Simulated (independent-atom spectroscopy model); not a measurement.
Calculated: angle-resolved photoelectron peak ratio of a uniform film on a substrate, with effective attenuation lengths from TPP-2M inelastic mean free paths (nominal band gaps) corrected for elastic scattering by the single-scattering albedo, Dirac-Hartree-Slater cross sections, magic-angle geometry in the dipole approximation. Angles are from the surface normal. Film SrTiO₃ (5.07 g/cm³) on Si (2.33 g/cm³), photon energy 9251.7 eV, peaks Ti 1s (film) and Si 1s (substrate).

Attenuation lengths: 5.85 nm for the film peak in the film, 9.47 nm for the substrate peak in the film and 12.1 nm in the substrate.

**Question.** The model is R = R∞·[1 − exp(−d/(L_f cos θ))]/exp(−d/(L_s cos θ)), with L_f and L_s the lengths of the film and substrate peaks in the film, and R∞ = 0.8686 the ratio of the two bulk signals. How thick is the film?

```
emission angle (°)  film/substrate ratio
                 0                 0.311
                10                 0.316
                20                 0.332
                30                 0.362
                40                 0.412
                45                 0.449
                50                 0.498
                55                 0.564
```

**Answer.** d = 2.0 nm. At normal emission 1 − exp(−d/L_f) = 0.290 and exp(−d/L_s) = 0.810, which gives R ≈ 0.311.
